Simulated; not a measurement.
Crystals of one structure type (rock salt) and one family of elements, relaxed and computed with plane-wave PAW LDA.

```json
[
 {"crystal": "NaBr", "V (Å³/atom)": "24.20", "highest Γ mode, no LO–TO term (cm⁻¹)": "153"},
 {"crystal": "LiI", "V (Å³/atom)": "24.44", "highest Γ mode, no LO–TO term (cm⁻¹)": "170"},
 {"crystal": "CsF", "V (Å³/atom)": "24.53", "highest Γ mode, no LO–TO term (cm⁻¹)": "?"},
 {"crystal": "RbI", "V (Å³/atom)": "44.83", "highest Γ mode, no LO–TO term (cm⁻¹)": "85"}
]
```

Problem. Fit a straight line to ln ω against ln V and predict the withheld value.

Solution. Least squares on the 3 shown rows: ln ω = -1.04 × ln V + (8.401), with a scatter of 5 %. For CsF this gives 160. The run itself gave 136, outside the scatter: the line misses something about this case.

All cells were relaxed under the symmetry of their starts (and spin orders); stability against distortions was not tested throughout. Scalar-relativistic: spin–orbit coupling is off unless named, which matters more the heavier the elements.

Potentials: the later of the program's two PAW sets.
